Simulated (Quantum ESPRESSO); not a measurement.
Field gradients of ZnCd3Se4 from the PAW reconstruction of the field gradient on a scalar-relativistic PBE ground state (a modified build of Quantum ESPRESSO, JTH datasets), 20 Ha, k-mesh 4×4×4 through Γ:

```yaml
crystal:
  lattice:
    - [6.02226, 0.00000, 0.00000]
    - [0.00000, 6.02226, 0.00000]
    - [0.00000, 0.00000, 6.02226]
  atoms:
    - { symbol: Zn, position: [0.00000, 0.00000, 0.00000] }
    - { symbol: Cd, position: [0.00000, 0.50000, 0.50000] }
    - { symbol: Cd, position: [0.50000, 0.00000, 0.50000] }
    - { symbol: Cd, position: [0.50000, 0.50000, 0.00000] }
    - { symbol: Se, position: [0.76239, 0.76239, 0.23761] }
    - { symbol: Se, position: [0.76239, 0.23761, 0.76239] }
    - { symbol: Se, position: [0.23761, 0.23761, 0.23761] }
    - { symbol: Se, position: [0.23761, 0.76239, 0.76239] }
```
The cell comes from the Materials Project (a computed structure). It is ZnCd3Se4 in P-43m; whether this form has been observed was not checked. Stability against distortions was not tested.

Vzz is the sum of three terms, each taken along its main axis: the smooth valence density, the ions (nucleus and frozen core) with the augmentation charges of all other spheres, and the all-electron minus smooth density in the atom's own sphere. The split hangs on the datasets.  Cores are frozen. Cd, Se had no test against all-electron runs.

| site | smooth valence density | ions and other spheres | own sphere | Vzz (a.u.) |
|---|---|---|---|---|
| Cd (atoms 2, 3, 4) | 0.009 | -0.016 | ? | ? |
| Se (atoms 5, 6, 7, 8) | 0.013 | -0.006 | ? | ? |

Question: Complete the blanks.

Answer: 
- Cd (atoms 2, 3, 4), own sphere: 0.275
- Cd (atoms 2, 3, 4), Vzz (a.u.): 0.268
- Se (atoms 5, 6, 7, 8), own sphere: 0.303
- Se (atoms 5, 6, 7, 8), Vzz (a.u.): 0.310
